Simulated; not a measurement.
Input file for the program:

Input:
```yaml
crystal:
  lattice:
    - [6.8270555151, 0.0, 0.0]
    - [0.0, 8.9426256622, 0.0]
    - [-1.6174455208, 0.0, 6.8441034105]
  atoms:
    - { symbol: Pt, position: [0.771951793, 0.3706253976, 0.500939534] }
    - { symbol: Pt, position: [0.228048207, 0.6293746024, 0.499060466] }
    - { symbol: Pt, position: [0.228048207, 0.8706253976, 0.999060466] }
    - { symbol: Pt, position: [0.771951793, 0.1293746024, 0.000939534] }
    - { symbol: I, position: [0.5550096696, 0.1768850658, 0.2589586191] }
    - { symbol: I, position: [0.4449903304, 0.8231149342, 0.7410413809] }
    - { symbol: I, position: [0.4449903304, 0.6768850658, 0.2410413809] }
    - { symbol: I, position: [0.5550096696, 0.3231149342, 0.7589586191] }
    - { symbol: I, position: [0.0157666455, 0.0751430346, 0.7739102618] }
    - { symbol: I, position: [0.9842333545, 0.9248569654, 0.2260897382] }
    - { symbol: I, position: [0.9842333545, 0.5751430346, 0.7260897382] }
    - { symbol: I, position: [0.0157666455, 0.4248569654, 0.2739102618] }
kpoints:
  mp_grid: { grid: [4, 3, 4] }
hamiltonian:
  xc: r2scan
  pseudopotentials: { kind: paw }
scf:
  occupations: { method: gaussian, width: 0.01 }
relax:
  f_tol: 0.01
  max_steps: 60
  cell: { stress_tol: 0.008 }
output: { eigenvalues: true }
```

Output (shortened):

```
Pseudopotential: Pt, paw, valence charge 18
Pseudopotential: I, paw, valence charge 17
Functional definition: r2SCAN
Crystal: 12 atoms, lattice volume = 417.845 Å³
Basis set: ecut = 500 eV, 10623 PW (Γ), exchange–correlation on 200×288×216 points (64 copies of the dense FFT grid, shifted against one another)
Bands: 125, of which v1, the nominal top of the filled ones, is band 104 counted from 1 (103 counted from 0)
Symmetry: 4 space group operations
Space group: P21/c (ITA 14), of the structure as read, at distance tolerance 7.5e-5 Å
k-points: 20 of 48
SCF 1 converged in 8 iterations: F = -110373.866333 eV  dr2 = 2.74e-8
relax step   1: F+E_penalty+E_count = -110373.86633334 eV  Δ(F+E_penalty+E_count) = +0.000e0 eV  max|allowed force component| = 6.134e-3 eV/Å  Δτ_max = 0.0000 Å  P = -0.008 GPa  Ω = 417.845 Å³  (8 SCF iters, dr2 threshold 1.00e-7 eV, accepted)
Crystal: 12 atoms, lattice volume = 418.172 Å³
Basis set: ecut = 500 eV, 10627 PW (Γ), exchange–correlation on 200×288×216 points (64 copies of the dense FFT grid, shifted against one another)
SCF 2 converged in 9 iterations: F = -110373.865735 eV  dr2 = 1.74e-10
relax step   2: F+E_penalty+E_count = -110373.86573495 eV  Δ(F+E_penalty+E_count) = +5.984e-4 eV  max|allowed force component| = 2.785e-2 eV/Å  Δτ_max = 0.0105 Å  P = +0.036 GPa  Ω = 418.172 Å³  energy of the carried Pulay correction = -5.806e-5 eV  (9 SCF …
Crystal: 12 atoms, lattice volume = 418.237 Å³
SCF 3 converged in 11 iterations: F = -110373.866398 eV  dr2 = 4.25e-13
relax step   3: F+E_penalty+E_count = -110373.86639834 eV  Δ(F+E_penalty+E_count) = -6.501e-5 eV  max|allowed force component| = 3.637e-3 eV/Å  Δτ_max = 0.0045 Å  P = +0.006 GPa  Ω = 418.237 Å³  energy of the carried Pulay correction = -6.999e-5 eV  (11 SCF iters, accepted)
Crystal: 12 atoms, lattice volume = 419.085 Å³
Basis set: ecut = 500 eV, 10651 PW (Γ), exchange–correlation on 200×288×216 points (64 copies of the dense FFT grid, shifted against one another)
SCF 4 converged in 9 iterations: F = -110373.866295 eV  dr2 = 4.51e-11
relax step   4: F+E_penalty+E_count = -110373.86629519 eV  Δ(F+E_penalty+E_count) = +1.032e-4 eV  max|allowed force component| = 2.607e-3 eV/Å  Δτ_max = 0.0092 Å  P = -0.021 GPa  Ω = 419.085 Å³  energy of the carried Pulay correction = -2.233e-4 eV  (9 SCF …
Crystal: 12 atoms, lattice volume = 418.747 Å³
Basis set: ecut = 500 eV, 10647 PW (Γ), exchange–correlation on 200×288×216 points (64 copies of the dense FFT grid, shifted against one another)
SCF 5 converged in 6 iterations: F = -110373.866394 eV  dr2 = 1.19e-9
relax step   5: F+E_penalty+E_count = -110373.86639434 eV  Δ(F+E_penalty+E_count) = -9.915e-5 eV  max|allowed force component| = 1.243e-3 eV/Å  Δτ_max = 0.0014 Å  P = +0.001 GPa  Ω = 418.747 Å³  energy of the carried Pulay correction = -1.636e-4 eV  (6 SCF …
Crystal: 12 atoms, lattice volume = 418.747 Å³
SCF 6 converged in 7 iterations: F = -110373.866568 eV  dr2 = 7.96e-13
relax step   6: F+E_penalty+E_count = -110373.86656781 eV  Δ(F+E_penalty+E_count) = -1.735e-4 eV  max|allowed force component| = 1.245e-3 eV/Å  Δτ_max = 0.0000 Å  P = +0.001 GPa  Ω = 418.747 Å³  stress off target by 2.20e-3 GPa  SCF on the basis re-selected …
SCF converged after 7 iterations
Stability not checked: this state was not tested for a lower state beside it, because too few of the mixer's solves of this state at the end of the SCF gave a …
Free energy (F): -110373.866568 eV
Harris-Foulkes:  -110373.866568 eV  (|F-HF|=2.91e-11)
Internal energy: -110373.866568 eV  (E = F + TS)
E sigma→0 (E₀):  -110373.866568 eV
Fermi energy:    7.602012 eV
--- Per-component energies (eV) ---
  E_band       = -4711.974845
  E_kinetic    = 4064.096493
  E_local      = -29348.063907  (includes V_loc(G=0)·N_el)
  E_nonlocal   = 85.301596
  E_hartree    = 13703.248471
  E_xc         = -1963.208707
  E_vxc        = -2462.572831  (∫ρ·V_xc dr)
  E_paw        = -76629.485410  (= ΣΔE_a)
  E_vpaw       = -4609.716385  (= ΣTr[D̂ρ^β])
  E_aug_tail   = 0.000403  (compensation charges beyond the density's cutoff)
  E_vtau       = 152.482895  (kinetic-family band-sum trace: ∫τ·v_τ [+ j·A + Jᵃ·Aᵃ] dr)
  E_ewald      = -20285.413954
  E_core_change = -0.341554  (= ΣΔE_core)
  E_smearing   =  0.000000  (= −TS)
  E_closure    =  0.000000  (closes the sum)
  Σ components = -110373.866568   (vs F -110373.866568, Δ=0.00e0)
--- Forces (eV/Å), atoms counted from 1 ---
  atom   1  Pt    -0.00124519     0.00008620    -0.00052561
  atom   2  Pt     0.00124519    -0.00008620     0.00052561
  atom   3  Pt     0.00124519     0.00008620     0.00052561
  atom   4  Pt    -0.00124519    -0.00008620    -0.00052561
  atom   5  I      0.00071485    -0.00008606     0.00019014
  atom   6  I     -0.00071485     0.00008606    -0.00019014
  atom   7  I     -0.00071485    -0.00008606    -0.00019014
  atom   8  I      0.00071485     0.00008606     0.00019014
  atom   9  I      0.00034715     0.00040082    -0.00055742
  atom  10  I     -0.00034715    -0.00040082     0.00055742
  atom  11  I     -0.00034715     0.00040082     0.00055742
  atom  12  I      0.00034715    -0.00040082    -0.00055742
  max |Σ_I F_I| component: 2.17e-19 eV/Å
--- Stress (GPa, compression-positive) ---
        0.001129       0.000000      -0.000545
        0.000000       0.002197       0.000000
       -0.000545       0.000000      -0.000029
  P = ⅓ Tr σ = 0.0011 GPa (0.011 kbar)
--- Band table (eV; the first three rows and the last of 20) ---
  k-point 0: bands = ["-92.3938", "-92.3938", "-92.3938", "-92.3937", "-46.3455", "-46.3451", "-46.3439", "-46.3436", "-46.2969", "-46.2966", "-46.2963", "-46.2961", "-45.5248", "-45.5247", "-45.5246", "-45.5246", "-39.1695", "-39.1693", "-39.1691", …
  k-point 1: bands = ["-92.3938", "-92.3938", "-92.3937", "-92.3937", "-46.3454", "-46.3451", "-46.3439", "-46.3436", "-46.2968", "-46.2966", "-46.2963", "-46.2961", "-45.5247", "-45.5247", "-45.5246", "-45.5246", "-39.1695", "-39.1694", "-39.1690", …
  k-point 2: bands = ["-92.3938", "-92.3938", "-92.3937", "-92.3937", "-46.3453", "-46.3453", "-46.3438", "-46.3438", "-46.2967", "-46.2967", "-46.2962", "-46.2962", "-45.5247", "-45.5247", "-45.5247", "-45.5247", "-39.1694", "-39.1694", "-39.1690", …
  k-point 19: bands = ["-92.3938", "-92.3938", "-92.3937", "-92.3937", "-46.3452", "-46.3452", "-46.3438", "-46.3438", "-46.2967", "-46.2967", "-46.2962", "-46.2962", "-45.5248", "-45.5248", "-45.5245", "-45.5245", "-39.1694", "-39.1694", "-39.1690", …
--- Relaxed structure (5 steps of the walk, 4 accepted, 1 SCFs on fresh bases) ---
  F+E_penalty+E_count = -110373.86656781 eV   max|allowed force component| = 1.245e-3 eV/Å   (the final SCF, on the basis selected at the relaxed cell)
  cell:  # Å, volume = 418.7474 Å³
    - [6.830409680830191, -6.241531552289818e-19, -0.0028109359173113598]
    - [-8.175659346476013e-19, 8.95153134452982, 1.3336115017445067e-18]
    - [-1.6210581348149493, 1.1685319033867805e-18, 6.849366010344663]
  atoms:
    - { symbol: Pt, position: [0.7724798358902795, 0.3704344895124432, 0.5005107089623867] }
    - { symbol: Pt, position: [0.22752016410972092, 0.6295655104875565, 0.49948929103761336] }
    - { symbol: Pt, position: [0.22752016410972095, 0.8704344895124433, 0.9994892910376134] }
    - { symbol: Pt, position: [0.7724798358902791, 0.12956551048755677, 0.0005107089623866211] }
    - { symbol: I, position: [0.5554306417929443, 0.17759698293549225, 0.2578498408792458] }
    - { symbol: I, position: [0.4445693582070558, 0.8224030170645077, 0.7421501591207544] }
    - { symbol: I, position: [0.44456935820705573, 0.6775969829354921, 0.24215015912075424] }
    - { symbol: I, position: [0.5554306417929444, 0.3224030170645077, 0.7578498408792459] }
    - { symbol: I, position: [0.015237096709032921, 0.07407374678004251, 0.7733569626721288] }
    - { symbol: I, position: [0.9847629032909672, 0.9259262532199576, 0.2266430373278712] }
    - { symbol: I, position: [0.984762903290967, 0.5740737467800425, 0.7266430373278709] }
    - { symbol: I, position: [0.015237096709032887, 0.4259262532199574, 0.27335696267212883] }
```

Cost: around 10 core-minutes (rough) on shared cores.

Space group P2_1/c. The first step of the workflow began from a Materials Project structure, measured or hypothetical; the Crystallography Open Database copy checked does not list it. Whether it is the stable phase at ambient conditions was not checked. The cell was relaxed with r²SCAN under the symmetry of its start; its stability against distortions is not shown here. No spin polarisation was allowed. A crystal of weakly bound layers computed without a dispersion correction: the cell and the soft elastic constants depend strongly on that. Scalar-relativistic: spin–orbit coupling is off unless named, which matters more the heavier the elements.

Potentials: the later of the program's two PAW sets.

The program is a plane-wave DFT code.
